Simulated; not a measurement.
An input:

Input:
```yaml
crystal:
  lattice:
    - [4.5146064569, 0.0, 0.0]
    - [0.0, 4.5146064569, 0.0]
    - [0.0, 0.0, 10.4854128401]
  atoms:
    - { symbol: Sr, position: [0.0, 0.5, 0.7495009909] }
    - { symbol: Sr, position: [0.5, 0.0, 0.2504990091] }
    - { symbol: Ga, position: [0.0, 0.5, 0.1256963341] }
    - { symbol: Ga, position: [0.5, 0.0, 0.8743036659] }
    - { symbol: Ga, position: [0.0, 0.0, 0.5] }
    - { symbol: Ga, position: [0.5, 0.5, 0.5] }
    - { symbol: Au, position: [0.5, 0.0, 0.6287099591] }
    - { symbol: Au, position: [0.0, 0.5, 0.3712900409] }
    - { symbol: Au, position: [0.5, 0.5, 0.0] }
    - { symbol: Au, position: [0.0, 0.0, 0.0] }
kpoints:
  mp_grid: { grid: [9, 9, 4] }
hamiltonian:
  xc: r2scan
  pseudopotentials: { kind: paw }
scf:
  occupations: { method: gaussian, width: 0.1 }
relax:
  f_tol: 0.01
  max_steps: 60
  cell: { stress_tol: 0.008 }
output: { eigenvalues: true }
```

Problem. How many symmetry operations and irreducible k-points will the run report?

Solution. 16 operations, 45 of 324 k-points.

Problem. With a cutoff of 500 eV, how many plane waves at Γ?

Solution. 5451.

It took roughly 7 core-minutes on shared server cores.

Space group P4/nmm. The first step of the workflow began from a Materials Project structure, measured or hypothetical; the Crystallography Open Database copy checked does not list it. Its standing as an ambient phase is unchecked. The r²SCAN relaxation kept the symmetry of its start; whether a distortion lowers the energy is not shown. Scalar-relativistic: spin–orbit coupling is off unless named, which matters more the heavier the elements.

Potentials: the later of the program's two PAW sets.

The program is a plane-wave DFT code.
